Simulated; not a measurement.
**Does relaxation matter for the field gradients of MoS2 with Zr replacing Mo?**

Start: a supercell of MoS2 (space group P6_3/mmc) built from a structure deposited in the COD, with all atoms left at the host's positions.

```cif
data_ZrMo17S36
_symmetry_space_group_name_H-M 'P-6m2'
_symmetry_Int_Tables_number 187
_cell_length_a 9.5070
_cell_length_b 9.5070
_cell_length_c 12.3240
_cell_angle_alpha 90.000
_cell_angle_beta 90.000
_cell_angle_gamma 120.000
loop_
_atom_site_label
_atom_site_type_symbol
_atom_site_symmetry_multiplicity
_atom_site_Wyckoff_symbol
_atom_site_fract_x
_atom_site_fract_y
_atom_site_fract_z
Zr Zr 1 a 0.0000 0.0000 0.0000
Mo2 Mo 6 l 0.0000 0.3333 0.0000
Mo6 Mo 1 c 0.3333 0.6667 0.0000
Mo8 Mo 1 e 0.6667 0.3333 0.0000
Mo10 Mo 3 k 0.1111 0.8889 0.5000
Mo12 Mo 3 k 0.1111 0.5556 0.5000
Mo14 Mo 3 k 0.4444 0.2222 0.5000
S19 S 2 g 0.0000 0.0000 0.3730
S20 S 12 o 0.0000 0.3333 0.3730
S24 S 2 h 0.3333 0.6667 0.3730
S26 S 2 i 0.6667 0.3333 0.3730
S28 S 6 n 0.1111 0.8889 0.8730
S30 S 6 n 0.1111 0.5556 0.8730
S32 S 6 n 0.4444 0.2222 0.8730
```

One atom of each set is listed.

Method: Kohn–Sham DFT, PBE, plane waves and PAW, scalar-relativistic, 420 eV cutoff, Γ-centred 3×3×2 k-points, Fermi–Dirac smearing 0.01 eV.

The largest force at the start is 1.5 eV/Å. Relaxing the ions at fixed cell moves them by 0.105 Å at most (atom 29, S) and 0.038 Å rms.

| site | moved (Å) | first shell before | first shell after | V_zz before (10²¹ V/m²) | η before |
| --- | --- | --- | --- | --- | --- |
| Zr | 0.000 | 6 S at 2.41 Å | 6 S at 2.50 Å | -8.59 | 0.00 |
| Mo2 | 0.036 | 6 S at 2.41 Å | 6 S at 2.38–2.41 Å | -6.22 | 0.63 |
| Mo6 | 0.000 | 6 S at 2.41 Å | 6 S at 2.40 Å | -6.69 | 0.00 |
| Mo8 | 0.000 | 6 S at 2.41 Å | 6 S at 2.40 Å | -6.71 | 0.00 |
| Mo10 | 0.000 | 6 S at 2.41 Å | 6 S at 2.41 Å | -7.39 | 0.00 |
| S19 | 0.004 | 3 Mo at 2.41 Å | 3 Mo at 2.41 Å | -5.19 | 0.00 |
| S26 | 0.004 | 3 Mo at 2.41 Å | 3 Mo at 2.41 Å | -4.95 | 0.00 |
| S28 | 0.105 | 2 Mo at 2.41 Å, 1 Zr at 2.41 Å | 2 Mo at 2.40 Å, 1 Zr at 2.50 Å | -8.18 | 0.49 |
| S30 | 0.008 | 3 Mo at 2.41 Å | 3 Mo at 2.38–2.40 Å | -4.60 | 0.04 |
| S32 | 0.017 | 3 Mo at 2.41 Å | 3 Mo at 2.40–2.41 Å | -4.73 | 0.17 |

Question: How do the gradients change?

Answer: 

```
site  V_zz after  η after  change of V_zz
  Zr       -4.90     0.00           +3.69
 Mo2       -6.66     0.64           -0.44
 Mo6       -6.08     0.00           +0.61
 Mo8       -7.06     0.00           -0.35
Mo10       -7.53     0.01           -0.14
 S19       -5.39     0.00           -0.20
 S26       -5.10     0.00           -0.15
 S28       -6.72     0.60           +1.46
 S30       -4.62     0.03           -0.02
 S32       -5.11     0.05           -0.38
```

The largest change of V_zz is on Zr, from -8.59 to -4.90. In per cent, |V_zz| changes by -43 on Zr, -9 to +7 on Mo, -18 to +8 on S (all sites that start above 2). The table leaves out 4 of the 14 sites, with |V_zz| up to 7.39; their tensors move by 0.13 at most along any direction. The statements above cover all sites.

The run isn't spin-polarised, and a state with spin may lie lower. The defect repeats with the cell of 54 atoms, so it feels its images: sites between two images don't show the values beside a lone defect, and zeros or small values of η there can come from the images' arrangement. Mo and S carry a gradient in the pure host already, so the values there aren't the defect's effect alone. The defect cell has no gap above 0.1 eV on its mesh, so the values can hang on the smearing and the k-mesh. Without spin–orbit coupling (the program notes it for Mo and Zr) the gradients can shift by some per cent, and by up to a factor of two, as the program warns.
Before: The neighbours have not yet relaxed around the defect (largest force 1.5 eV/Å), so a real crystal will differ.
After: The relaxation keeps the site symmetry -6m2 of the start, so the impurity can't leave its site; a distortion that would localise the partly filled state isn't explored.

Cost: of two timed runs behind this (inputs of 54 atoms), the shorter needed 51 s of wall time and the longer 2.6 min, on 4 threads of Intel Xeon 6975P-C (Granite Rapids). Launch command: `dft run input.yaml --threads 4 --pin off --max-ram 8192MiB --backend cpu --events-out ev --progress --plain --runs-dir out`. The machines were shared with other jobs. The program was a development build.
